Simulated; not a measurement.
Given:

YAl₃ (space group P6_3/mmc)

```cif
data_Al6Y2
_chemical_formula_sum 'Y2 Al6'
_space_group_name_H-M_alt 'P 1'
_space_group_IT_number 1
_cell_length_a 6.20798
_cell_length_b 6.20798
_cell_length_c 4.59292
_cell_angle_alpha 90.000
_cell_angle_beta 90.000
_cell_angle_gamma 120.000
loop_
_space_group_symop_operation_xyz
  'x, y, z'
loop_
_atom_site_label
_atom_site_type_symbol
_atom_site_fract_x
_atom_site_fract_y
_atom_site_fract_z
_atom_site_occupancy
Y1 Y 0.33333 0.66667 0.75000 1
Y2 Y 0.66667 0.33333 0.25000 1
Al1 Al 0.14789 0.29579 0.25000 1
Al2 Al 0.85211 0.70421 0.75000 1
Al3 Al 0.85211 0.14789 0.75000 1
Al4 Al 0.14789 0.85211 0.25000 1
Al5 Al 0.70421 0.85211 0.25000 1
Al6 Al 0.29579 0.14789 0.75000 1
```

The volume is varied about the relaxed value V₀ at fixed cell shape. The atoms relax within the cell's symmetry.

Method: PBEsol (plane waves to 420 eV, PAW, scalar-relativistic). k mesh 9×9×10 (Γ-centred), Fermi-Dirac smearing 0.05 eV. Energies are smeared free energies. Compression counts positive. With the shape held, the modulus is that of even scaling; a crystal free to change shape is softer. This structure of YAl3 comes from the Materials Project and wasn't matched to a measured cell, so whether it has been observed is unchecked. YAl3 is run without spin polarisation. YAl3 was relaxed with its symmetry unable to fall. The zero of ΔE is the relaxed starting cell.

The scan covers V/V₀ from 0.940 to 1.060 in 9 points.

Q: What pressure does the cell carry at V/V₀ = 0.940?

A: 5.4 GPa.

Q: What is ΔE at V/V₀ = 0.940?

A: 18 meV/atom.

Q: What is ΔE at V/V₀ = 1.060?

A: 15 meV/atom.

(A scan under strain: stresses follow from slopes of the energy per volume, elastic moduli from its curvatures.)
